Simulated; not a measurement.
CsCl (rock salt), relaxed and computed with several functionals (plane waves, PAW).

| functional | a (Å) | gap (eV) | B₀ by P(V) fit (GPa) |
|---|---|---|---|
| LDA | 6.737 | 4.73 | 19.4 |
| HSE06 | 7.040 | 6.13 | 12.9 |
| r²SCAN | ___ | ___ | ___ |

Question: Some entries are withheld; supply them.

Answer: 
- r²SCAN, a (Å): 7.006
- r²SCAN, gap (eV): 5.48
- r²SCAN, B₀ by P(V) fit (GPa): 14.3

Not the usual ambient phase: CsCl, rock salt. All cells were relaxed under the symmetry of their starts (and spin orders); stability against distortions was not tested throughout. Scalar-relativistic: spin–orbit coupling is off unless named, which matters more the heavier the elements.

Potentials: the earlier of the program's two PAW sets. The files were generated under PBE; for other functionals the program regenerates the frozen cores, and for LDA and PBEsol the local potential too.

The program is a plane-wave DFT code.
